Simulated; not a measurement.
WC-type AcTe

Computed with an electronic-structure code (plane waves, PAW, 600 eV cutoff): r²SCAN, scalar-relativistic, no spin polarisation, 10×10×8 k-mesh, Gaussian smearing of 0.05 eV. The datasets are the program's generated set soft_2.

```
Ac Te
1.0
     4.46535    0.00000    0.00000
    -2.23267    3.86710    0.00000
     0.00000    0.00000    4.43020
Ac Te
1 1
Direct
  0.00000 0.00000 0.00000
  0.66667 0.33333 0.50000
```

This is a trial structure made by placing the elements on a prototype's sites, so it needn't be the stable form.

Cell and atoms are those of this level's equilibrium.

Path: Γ–M–K–Γ–A–L–H–A | L–M | H–K, with Γ = (0.000, 0.000, 0.000), M = (0.500, 0.000, 0.000), K = (0.333, 0.333, 0.000), A = (0.000, 0.000, 0.500), L = (0.500, 0.000, 0.500), H = (0.333, 0.333, 0.500) in reciprocal vectors of the calculation's cell.

Task: Is it a metal or an insulator, and if it has a gap, where are the band edges on this path?

Result: A metal: bands cross the Fermi level.

Levels between -3 and 5 eV from the Fermi level at the path's named points:
| point | below E_F (eV) | above E_F (eV) |
| --- | --- | --- |
| Γ | -2.81 -2.81 -2.48 -1.25 | 0.68 2.60 2.60 3.10 3.10 3.86 4.45 4.45 4.99 4.99 |
| M | -2.59 -0.80 | 2.46 2.66 2.90 3.45 3.95 4.19 4.36 |
| K |  | 0.78 1.33 1.53 1.66 4.77 4.92 4.95 |
| A | -2.69 -2.69 | 0.97 0.97 1.75 2.19 2.19 3.27 3.94 4.51 |
| L |  | 0.29 2.33 3.77 4.28 4.32 4.46 4.56 4.70 |
| H | -2.85 | 0.70 2.12 3.45 3.73 4.13 4.50 4.63 5.00 |

The calculation's cell holds 37 valence electrons, an odd number. Without magnetic order each band takes two, so one stays part-filled and the crystal must be a metal. A formal count (Ac³⁺, Te²⁻) leaves 1 electron a formula unit beyond the anions' closed shells. It goes into the bands above the anion p states, which fits the metal found.

Spin–orbit coupling, which matters for such heavy elements, is left out. Spin polarisation wasn't tried.

The r2SCAN single point behind this (2 atoms in its input) took 65 s of wall time on 2 threads (processor not recorded). Command: `dft run input.yaml --threads 2 --pin off --max-ram 3072MiB --backend cpu --events-out ev --progress --plain --runs-dir out`. The program was a development build.
